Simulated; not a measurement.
Input:

Input:
```yaml
crystal:
  lattice:
    - [-1.5811766282, 1.5811766282, 1.5811766282]
    - [1.5811766282, -1.5811766282, 1.5811766282]
    - [1.5811766282, 1.5811766282, -1.5811766282]
  atoms:
    - { symbol: W, position: [0.0, 0.0, 0.0] }
kpoints:
  mp_grid: { grid: [18, 18, 18] }
  band_path:
    path:
      - [[0.0, 0.0, 0.0], [0.5, -0.5, 0.5], [0.0, 0.0, 0.5], [0.0, 0.0, 0.0], [0.25, 0.25, 0.25], [0.5, -0.5, 0.5]]  # Γ-H-N-Γ-P-H
      - [[0.25, 0.25, 0.25], [0.0, 0.0, 0.5]]  # P-N
    npoints: 18
hamiltonian:
  xc: r2scan
  dispersion: d4
  pseudopotentials: { kind: paw }
scf:
  n_extra_bands: 8
  convergence: { dr2_threshold: 0.0000000001 }
  occupations: { method: gaussian, width: 0.1 }
checkpoint: { write: metal.run }
output:
  forces: true
  stress: true
  eigenvalues: true
  cutoff_correction: 700 eV
  dos:
    e_range: [-15.0, 12.0]
    de: 0.05
    nscf_kmesh: { grid: [28, 28, 28] }
    projected: { site_lists: { cell: [W] } }
```

Output (shortened):

```
Pseudopotential: W, paw, valence charge 14
Functional definition: r2SCAN
Crystal: 1 atoms, lattice volume = 15.813 Å³
Basis set: ecut = 500 eV, 381 PW (Γ), exchange–correlation on 80×80×80 points (64 copies of the dense FFT grid, shifted against one another)
Bands: 15, of which v1, the nominal top of the filled ones, is band 7 counted from 1 (6 counted from 0)
Symmetry: 48 space group operations
Space group: Im-3m (ITA 229), of the structure as read, at distance tolerance 2.5e-5 Å
k-points: 195 of 5832
SCF iter   1: F=—  HF=-10397.496272 eV  |F-HF|=—  |Δ(HF+E_count)|=         —  Δρ=6.47e-3  dr2=2.37e-3  dr2_τ=5.30e-2  ethr=1.77e-3  ⟨swp⟩=5.0  Hψ=16050  notcnv=0  defer=49
preconditioner: auto → none
SCF iter   2: F=—  HF=-10397.513060 eV  |F-HF|=—  |Δ(HF+E_count)|=   1.68e-2  Δρ=3.66e-3  dr2=4.66e-4  dr2_τ=1.16e-4  ethr=1.69e-5  ⟨swp⟩=2.9  Hψ=6296  notcnv=0  defer=239
SCF iter   3: F=—  HF=-10397.513651 eV  |F-HF|=—  |Δ(HF+E_count)|=   5.91e-4  Δρ=1.01e-3  dr2=3.72e-5  dr2_τ=1.86e-5  ethr=3.33e-6  ⟨swp⟩=2.4  Hψ=3427  notcnv=0  defer=239
SCF iter   4: F=—  HF=-10397.513689 eV  |F-HF|=—  |Δ(HF+E_count)|=   3.80e-5  Δρ=4.17e-5  dr2=7.21e-8  dr2_τ=9.95e-8  ethr=2.65e-7  ⟨swp⟩=2.8  Hψ=3720  notcnv=0  defer=239
SCF iter   5: F=—  HF=-10397.513689 eV  |F-HF|=—  |Δ(HF+E_count)|=   1.19e-7  Δρ=1.21e-5  dr2=6.17e-9  dr2_τ=3.12e-9  ethr=5.15e-10  ⟨swp⟩=2.3  Hψ=3818  notcnv=0  defer=239
SCF iter   6: F=—  HF=-10397.513689 eV  |F-HF|=—  |Δ(HF+E_count)|=   1.12e-8  Δρ=2.87e-6  dr2=3.78e-10  dr2_τ=1.14e-10  ethr=4.41e-11  ⟨swp⟩=3.0  Hψ=3988  notcnv=0  defer=239
SCF iter   7: F=-10397.513689 eV  HF=-10397.513689 eV  |F-HF|=9.09e-12  |Δ(HF+E_count)|=  4.93e-10  Δρ=1.84e-7  dr2=1.77e-12  dr2_τ=1.44e-13  ethr=1.00e-12  ⟨swp⟩=9.2  Hψ=12141  notcnv=0
SCF 1 converged in 7 iterations: F = -10397.513689 eV  dr2 = 1.77e-12
NSCF: frozen V_eff on 110 k-points
NSCF: frozen V_eff on 624 k-points
SCF converged after 7 iterations
Free energy (F): -10397.513689 eV
Harris-Foulkes:  -10397.513689 eV  (|F-HF|=9.09e-12)
Internal energy: -10397.510212 eV  (E = F + TS)
E sigma→0 (E₀):  -10397.511951 eV
Entropy (-TS):   -0.003477 eV (-3.477 meV/atom)
Estimated correction to a cutoff of 700 eV: -0.003721 eV
Fermi energy:    22.525608 eV
--- Per-component energies (eV) ---
  E_band       = -95.025949
  E_kinetic    = 451.091721
  E_local      = -597.684666  (includes V_loc(G=0)·N_el)
  E_nonlocal   = 1.033211
  E_hartree    = 215.239030
  E_xc         = -249.249997
  E_vxc        = -260.179975  (∫ρ·V_xc dr)
  E_paw        = -8593.164261  (= ΣΔE_a)
  E_vpaw       = -133.185976  (= ΣTr[D̂ρ^β])
  E_aug_tail   = -0.000055  (compensation charges beyond the density's cutoff)
  E_vtau       = 13.421723  (kinetic-family band-sum trace: ∫τ·v_τ [+ j·A + Jᵃ·Aᵃ] dr)
  E_ewald      = -1623.967783
  E_disp       = -0.219463  (pairwise vdW)
  E_core_change = -0.587949  (= ΣΔE_core)
  E_smearing   = -0.003477  (= −TS)
  E_closure    =  0.000000  (closes the sum)
  Σ components = -10397.513689   (vs F -10397.513689, Δ=0.00e0)
  [band-id]    e_kinetic+e_local+e_nonlocal+2·e_hartree+e_vxc+e_vpaw+e_augmentation_tail+e_vtau = -95.025958   (vs E_band -95.025949, Δ=-9.66e-6)
--- Forces (eV/Å), atoms counted from 1 ---
  atom   1  W      0.00000000     0.00000000     0.00000000
  max |Σ_I F_I| component: 0.0 eV/Å
--- Stress (GPa, compression-positive) ---
       -0.000740       0.000000       0.000000
        0.000000      -0.000740       0.000000
        0.000000       0.000000      -0.000740
  P = ⅓ Tr σ = -0.0007 GPa (-0.007 kbar)
--- Band table (eV; the first three rows and the last of 195) ---
  k-point 0: bands = ["-53.4913", "-16.3935", "-16.3935", "-16.3935", "12.4016", "21.2369", "21.2369", "21.2369", "25.0867", "25.0867", "37.6947", "37.6947", "37.6947", "50.3629", "50.3629"]
  k-point 1: bands = ["-53.4868", "-16.4389", "-16.4075", "-16.3937", "12.5590", "21.1404", "21.2150", "21.3880", "24.9277", "25.0864", "37.8284", "37.9588", "38.0775", "48.9763", "49.8223"]
  k-point 2: bands = ["-53.4739", "-16.5681", "-16.4477", "-16.3944", "13.0135", "20.8736", "21.1225", "21.8362", "24.5847", "25.0938", "38.1629", "38.7264", "39.0488", "46.9969", "48.4594"]
  k-point 194: bands = ["-53.2298", "-17.3602", "-17.3602", "-17.3602", "16.4928", "16.4928", "27.8777", "27.8777", "27.8777", "31.1168", "31.1168", "31.1168", "39.9334", "46.3687", "46.3687"]
```

Cost: roughly 24 core-seconds on shared cores.

Symmetry was held in the r²SCAN+D4 relaxation. The run is not spin-polarised. The pairwise dispersion correction was not fitted to metals. Spin–orbit coupling is left out wherever it is not named.

Potentials: the later of the program's two PAW sets.

The program is a plane-wave DFT code.
